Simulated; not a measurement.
MoP (CsCl type), relaxed with PBE (plane waves, PAW): a = b = c = 3.0028 Å, α = β = γ = 90.00°.

```
Property              Value
--------------------  -----
ΔH_f (eV/atom)        -0.37
B₀ by P(V) fit (GPa)    234
```

Q: The same phase is relaxed and computed with PBEsol in the same code. What are the cell and these values now?

A: a = b = c = 2.9743 Å, α = β = γ = 90.00°.

- ΔH_f (eV/atom): -0.48
- B₀ by P(V) fit (GPa): 255

Constructed cells (a structure type filled with these elements, in neither database checked): MoP, CsCl type. All cells were relaxed under the symmetry of their starts (and spin orders); stability against distortions was not tested throughout. Named crystals with no word on spin ran without spin polarisation. Scalar-relativistic: spin–orbit coupling is off unless named, which matters more the heavier the elements.

Potentials: the earlier of the program's two PAW sets. The files were generated under PBE; for other functionals the program regenerates the frozen cores, and for LDA and PBEsol the local potential too.

The program is a plane-wave DFT code.

Formation energies count from the lowest solids of the elements computed at the same level, not from gases.
